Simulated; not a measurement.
MoN (rock salt, space group No. 225) is relaxed with PBE in a plane-wave PAW code. What lattice parameters of the conventional cell result?

a = 4.335 Å.

Is it a metal or does it have a gap at this level?

No gap at this level.

Space group Fm-3m (rock salt). The start of the workflow was typed in or built on a structure type; the Crystallography Open Database copy checked does not list it. COD files the formula under space group No. 186, so this cell is another polymorph or a model. Whether it is the stable phase at ambient conditions was not checked. The cell was relaxed with PBE under the symmetry of its start; whether a distortion lowers the energy is not shown. The workflow began spin-polarised and lost its moments. Scalar-relativistic: spin–orbit coupling is off unless named, which matters more the heavier the elements.

Potentials: the earlier of the program's two PAW sets.
